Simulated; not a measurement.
The relaxed structure here is a generated cell of Si2Mo: the first start was made by placing the elements on the sites of a structure type, and the end was not matched to a known phase here, so it may be hypothetical. Known forms of Si2Mo include space group No. 139.

One stationary structure of Si2Mo. The numbers are results of PBE (plane waves to 420 eV, PAW, scalar-relativistic), not measurements.

```
CELL_PARAMETERS angstrom
      1.98314    -6.42742     0.00000
      1.98314     6.42742     0.00000
      0.00000     0.00000     3.29393
ATOMIC_POSITIONS crystal
  Si 0.92954 0.07046 0.75000
  Si 0.07046 0.92954 0.25000
  Si 0.23928 0.76072 0.75000
  Si 0.76072 0.23928 0.25000
  Mo 0.60753 0.39247 0.75000
  Mo 0.39247 0.60753 0.25000
```

Task: Find the space group and the Wyckoff positions (tolerance 0.01 Å).

Result: Space group Cmcm (No. 63); a = 3.966 Å, b = 12.855 Å, c = 3.294 Å, α = 90.00°, β = 90.00°, γ = 90.00°

| atom | site | symmetry | x | y | z |
|---|---|---|---|---|---|
| Si | 4c | m2m | 0.0000 | 0.0705 | 0.2500 |
| Si | 4c | m2m | 0.0000 | 0.2393 | 0.7500 |
| Mo | 4c | m2m | 0.0000 | 0.3925 | 0.2500 |

This is the AFLOW prototype A2B_oC12_63_2c_c (C49, as in ZrSi2).

Task: Give the shortest distances between elements (the closest pairs, up to four, under 3.6 Å).

Result: Si–Si 2.45 Å; Mo–Si 2.57 Å; Mo–Mo 3.22 Å.

```json
{
 "volume_per_atom": "14.00 Å³",
 "density": "6.02 g/cm³",
 "band_gap": "no gap (metallic)",
 "Density of states at the Fermi level": "about 0.49 states/eV/atom (0.05 eV Fermi–Dirac broadening, 12×12×14 k-mesh)"
}
```

No spin polarisation in the result.

The run could not lose the symmetry of its start: the end is stationary, and may be a saddle point rather than a minimum.
